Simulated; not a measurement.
An input:

Input:
```yaml
crystal:
  lattice:
    - [4.2607040807, 0.0, 0.0]
    - [-2.1303520404, 3.6898779719, 0.0]
    - [0.0, 0.0, 7.4585139578]
  atoms:
    - { symbol: In, position: [0.0, 0.0, 0.0] }
    - { symbol: In, position: [0.0, 0.0, 0.5] }
    - { symbol: Sb, position: [0.3333333333, 0.6666666667, 0.25] }
    - { symbol: Sb, position: [0.6666666667, 0.3333333333, 0.75] }
kpoints:
  mp_grid: { grid: [11, 11, 6] }
  band_path:
    path:
      - [[0.0, 0.0, 0.0], [0.5, 0.0, 0.0], [0.3333333333, 0.3333333333, 0.0], [0.0, 0.0, 0.0], [0.0, 0.0, 0.5], [0.5, 0.0, 0.5], [0.3333333333, 0.3333333333, 0.5], [0.0, 0.0, 0.5]]  # Γ-M-K-Γ-A-L-H-A
      - [[0.5, 0.0, 0.5], [0.5, 0.0, 0.0]]  # L-M
      - [[0.3333333333, 0.3333333333, 0.5], [0.3333333333, 0.3333333333, 0.0]]  # H-K
    npoints: 12
basis: { xc_grid: 2 }
hamiltonian:
  xc: pbe
  pseudopotentials: { kind: paw }
scf:
  n_extra_bands: 8
  convergence: { dr2_threshold: 0.0000000001 }
  occupations: { method: gaussian, width: 0.05 }
checkpoint: { write: metal.run }
output:
  forces: true
  stress: true
  eigenvalues: true
  cutoff_correction: 700 eV
  dos:
    e_range: [-15.0, 12.0]
    de: 0.05
    nscf_kmesh: { grid: [17, 17, 9] }
    projected: { site_lists: { cell: [In, Sb] } }
```

Q: How many symmetry operations and irreducible k-points will the run report?

A: 24 operations, 64 of 726 k-points.

Q: With a cutoff of 420 eV, how many plane waves at Γ?

A: 2299.

It took roughly 50 core-seconds on shared server cores.

Space group P6_3/mmc (NiAs type). The start of the workflow was typed in or built on a structure type; neither database checked (COD, Materials Project) lists it. It is not the phase usual at ambient conditions (space group No. 216). The PBE relaxation kept the symmetry of its start; whether a distortion lowers the energy is not shown. Scalar-relativistic: spin–orbit coupling is off unless named, which matters more the heavier the elements.

Potentials: the later of the program's two PAW sets.

The program is a plane-wave DFT code.
